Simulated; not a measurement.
RaS: what a change of element does

Level of theory: DFT, PBE, scalar-relativistic, spin polarisation where moments were expected; plane waves to 600 eV with PAW datasets, Gaussian smearing of 0.05 eV.

RaS was relaxed to zero pressure in the WC-type structure, built from a prototype.

Symmetry: P-6m2, No. 187, hexagonal system. The conventional cell has a = 4.494 Å, b = 4.494 Å, c = 4.087 Å, α = 90.00°, β = 90.00°, γ = 120.00°. Ra (site symmetry -6m2) has 6 S at 3.30 Å as nearest neighbours. Around S (site symmetry -6m2) lie 6 Ra at 3.30 Å. Neighbours are those within 15 % of a site's shortest distance, so a longer bond may be listed from one end only.

Results for RaS: a (Å) 4.494, c (Å) 4.087, V (Å³/atom) 35.74, shortest unlike bond (Å) 3.30, gap (eV) 2.03, B0 (GPa) 36, E_f (eV/atom) -1.84.

Problem. All Ra is replaced by Ac and the cell relaxed again in the same space group. What comes out?

Solution. AcS: a (Å) 4.096, c (Å) 3.989, V (Å³/atom) 28.99, shortest unlike bond (Å) 3.09, gap (eV) metal, B0 (GPa) 61, E_f (eV/atom) -1.80.

The volume changes by −18.9 %, or −6.7 % in mean length, and the shortest unlike bond by -0.21 Å. The bulk modulus goes from 35.5 to 61.2 GPa. The anions take 2 electrons per metal atom. Ra has exactly as many valence electrons and a gap opens; Ac has 3, and the spare electrons fill part of the metal's band, so it is a metal. Ac has the higher nuclear charge in the same period and gives more electrons to the bonding (2 for Ra, 3 for Ac), so its cell is the smaller.

Whether RaS and AcS form in this structure isn't claimed. The heavy elements are treated without spin–orbit coupling. Gaps are (generalised) Kohn–Sham gaps. Semilocal functionals put them too low, often by a third to a half, so a small gap or a slight overlap here can be a sizeable gap in the solid. E_f is the formation energy from the elements run alike, at 0 K, without zero-point energy or dispersion between the molecules, chains or layers of the solid elements; it is good to about 0.01 eV/atom as a calculation.

All runs used the PAW datasets of the set soft_2.

Wall-clock times with 2 atoms in the input, where recorded: PBE fixed-volume relaxation (14 runs), 13 to 52 s each; PBE single point (2 runs), 38 to 77 s each. They ran on 2 threads (processor not recorded). Launch command of the longest: `dft run input.yaml --threads 2 --pin off --max-ram 2662MiB --backend cpu --events-out ev --progress --plain --runs-dir out`. The times give a sense of scale, and aren't a controlled comparison. The program was a development build.
